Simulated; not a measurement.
According to the unnamed program at the PBE level (PAW), KYO₂ in the trigonal phase (R-3m; K on 3a, Y on 3b, O on 6c) relaxes to a = 3.479 Å, c = 18.753 Å. K has 6 nearest neighbours from 2.81 Å (octahedral); Y has 6 nearest neighbours from 2.32 Å (octahedral). Its formation energy from the elements is -2745 meV/atom, with no fitted shifts.

The Kohn–Sham gap is 4.05 eV (indirect). The valence maximum lies at Γ and the conduction minimum at F (3 equivalent valleys).

The first step of the workflow began from a Materials Project structure, measured or hypothetical; the Crystallography Open Database copy checked does not list it. Its standing as an ambient phase is unchecked. The cell was relaxed with PBE under the symmetry of its start; its stability against distortions is not shown here. No spin polarisation was allowed. The references are the lowest solids computed at this level, not always the standard phases (solids in place of the gases). Scalar-relativistic: spin–orbit coupling is off unless named, which matters more the heavier the elements.

Potentials: the later of the program's two PAW sets.
